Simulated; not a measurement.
NaCuO2 in space group C2/m (No. 12; Na on 2c, Cu on 2a, O on 4i), the unnamed program at the r²SCAN level (PAW), all energies at zero smearing, with the estimated change up to a 700 eV cutoff added, with one set of potentials and settings (totals compare only within such a set). Cell of 4 atoms (1 Na, 1 Cu, 2 O): -9256.459 eV.

```csv
element,reference phase,E (eV/atom)
Na,"C2/m, 3 atoms in the cell",-1488.6146
Cu,"Fm-3m, 1 atoms in the cell",-6631.2396
O,"C2/m, 4 atoms in the cell, spin-polarised",-566.0281
```

Formation energy per atom, worked out: (-9256.459 − 1×(-1488.6146) − 1×(-6631.2396) − 2×(-566.0281))/4 = -1.137 eV/atom (-110 kJ per mol of atoms), at 0 K, without zero-point energy or fitted corrections.

The first step of the workflow began from a Materials Project structure, measured or hypothetical; the Crystallography Open Database files this formula in space group No. 12, but the cells were not matched. Whether it is the stable phase at ambient conditions was not checked. The r²SCAN relaxation kept the symmetry of its start; of distortions, only those at the zone centre were tested. The run is not spin-polarised. No Hubbard U is applied. The references are the lowest solids computed at this level, not always the standard phases (solids in place of the gases).

Potentials: the later of the program's two PAW sets.
